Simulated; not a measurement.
A starting guess for InP:

```
CELL_PARAMETERS angstrom
      3.97083     0.00000     0.00000
     -1.98542     3.43884     0.00000
      0.00000     0.00000     5.53437
ATOMIC_POSITIONS crystal
  In 0.00000 0.00000 0.00000
  In 0.00000 0.00000 0.50000
  P  0.33333 0.66667 0.25000
  P  0.66667 0.33333 0.75000
```

### Question
What pressure does PBE in a plane-wave PAW code find here?

### Answer
17.5 GPa.

### Question
Cell and atoms are relaxed under the start's symmetry. What changes?

### Answer
The volume grows by 14.3 % and the energy changes by -324 meV/atom; space group P6_3/mmc. Structure at the end of this first relaxation, on a coarse k-mesh:
```
CELL_PARAMETERS angstrom
      3.87452     0.00000     0.00000
     -1.93726     3.35543     0.00000
      0.00000     0.00000     6.64702
ATOMIC_POSITIONS crystal
  In 0.00000 0.00000 0.00000
  In 0.00000 0.00000 0.50000
  P  0.33333 0.66667 0.25000
  P  0.66667 0.33333 0.75000
```

The start of the workflow was typed in or built on a structure type; neither database checked (COD, Materials Project) lists it. It is not the phase usual at ambient conditions (space group No. 216). The PBE relaxation kept the symmetry of its start; its stability against distortions is not shown here.

Potentials: the later of the program's two PAW sets.
